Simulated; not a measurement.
MoN in space group P-6m2 (No. 187; Mo on 1a, N on 1f) at seven volumes, LDA in a plane-wave PAW code, shape and atoms relaxed at each. One row is withheld.

```
V (Å³/atom)  P (GPa)
-----------  -------
8.863          45.67
9.155              ?
9.447          12.83
9.739           0.00
10.031        -10.91
10.324        -20.17
10.616        -28.02
```

Q: Fit the shown pressures and predict the withheld one.

A: P = (3/2)B₀(x^(7/2) − x^(5/2))[1 + (3/4)(B′ − 4)(x − 1)] with x = (V₀/V)^(2/3). Least squares on the six rows gives V₀ = 9.739 Å³/atom, B₀ = 393 GPa, B′ = 4.42. At V = 9.155, x = 1.0421 and P = 27.87 GPa. The run itself gave 27.91 GPa.

The workflow started from a Materials Project entry (that database holds measured and hypothetical structures alike); the Crystallography Open Database copy checked does not list it. COD files the formula under space group No. 186, so this cell is another polymorph or a model. Its standing as an ambient phase is unchecked. Symmetry was held in the LDA relaxation; of distortions, only those at the zone centre were tested. The run is not spin-polarised.

Potentials: the earlier of the program's two PAW sets. The files were generated under PBE; for other functionals the program regenerates the frozen cores, and for LDA and PBEsol the local potential too.
